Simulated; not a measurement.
How far is this Be2Re from the hull?

Level of theory: DFT PBE, scalar-relativistic, plane waves, PAW. All cells share a 420 eV cutoff and Γ-centred k meshes spaced at most about 0.3 Å⁻¹ (about 0.25 or finer for metals, 2π included). No spin polarisation.

The zero of energy is the elements' standard structures at the same level; no fitted shifts are applied.

Temperature and zero-point effects are left out. For metals, differences of a few meV/atom aren't resolved. Spin–orbit coupling, which can matter for Re, is left out.

The competitors are the elements and 2 reference phases of this chemical system (from databases or known types: Be22Re, Be2Re), relaxed at the same level; other known phases may be missing.

The candidate was reached from: random cell.

```
CELL_PARAMETERS angstrom
0.00000 3.09164 3.09164
3.09164 0.00000 3.09164
3.09164 3.09164 0.00000
ATOMIC_POSITIONS crystal
Be 0.12500 0.12500 0.12500
Be 0.12500 0.12500 0.62500
Be 0.12500 0.62500 0.12500
Be 0.62500 0.12500 0.12500
Re 0.50000 0.50000 0.50000
Re 0.75000 0.75000 0.75000
```

Problem. Is it stable, and against what?

Solution. Not the lowest form: another structure of the same formula lies lower. Its formation energy is -0.361 eV/atom. The lowest competing phase at this composition is this:

| phase | space group | source | share of atoms | ΔE_f (eV/atom) |
| --- | --- | --- | --- | --- |
| Be2Re | P6_3/mmc (No. 194) | Materials Project | 1.0000 | -0.371 |

The candidate lies 10 meV/atom above this phase. The candidate matches no cell in the subsets of the Crystallography Open Database and the Materials Project at hand. That margin is within the range where metastable phases are often made. Checks: no imaginary mode at Γ (other wave vectors untested). It has the cubic Laves (C15) type.
